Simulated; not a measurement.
MnF$_{2}$ (rutile, space group No. 136) at seven volumes, PBE in a plane-wave PAW code, shape and atoms relaxed at each. One row is withheld.

```json
[
 {"V (Å³/atom)": "12.273", "P (GPa)": "9.78", "gap on the k-mesh (eV)": "2.07"},
 {"V (Å³/atom)": "12.677", "P (GPa)": "5.95", "gap on the k-mesh (eV)": "2.14"},
 {"V (Å³/atom)": "13.082", "P (GPa)": "2.72", "gap on the k-mesh (eV)": "2.21"},
 {"V (Å³/atom)": "13.486", "P (GPa)": "-0.01", "gap on the k-mesh (eV)": "2.24"},
 {"V (Å³/atom)": "13.891", "P (GPa)": "-2.27", "gap on the k-mesh (eV)": "2.23"},
 {"V (Å³/atom)": "14.295", "P (GPa)": "?", "gap on the k-mesh (eV)": "?"},
 {"V (Å³/atom)": "14.700", "P (GPa)": "-5.52", "gap on the k-mesh (eV)": "2.17"}
]
```

Q: Fit the shown pressures and predict the withheld one.

A: P = (3/2)B₀(x^(7/2) − x^(5/2))[1 + (3/4)(B′ − 4)(x − 1)] with x = (V₀/V)^(2/3). Least squares on the six rows gives V₀ = 13.487 Å³/atom, B₀ = 81.0 GPa, B′ = 5.30. At V = 14.295, x = 0.9620 and P = -4.04 GPa. The run itself gave -4.11 GPa.

Q: Do the same for the gap.

A: A parabola in y = ln(V/V₀) gives E_g = 2.23 + (0.5)y + (-14)y² eV; at y = 0.0582 that is 2.21 eV. The run gave 2.21 eV.

Space group P4_2/mnm (rutile). The PBE relaxation kept the symmetry of its start, as lowered by the spin order. The final state is antiferromagnetic, chosen from 5 collinear starts compared on coarse meshes (ties went to the first, and starts can fall back to one state), not a proven ground state. No Hubbard U is applied.

Potentials: the later of the program's two PAW sets.
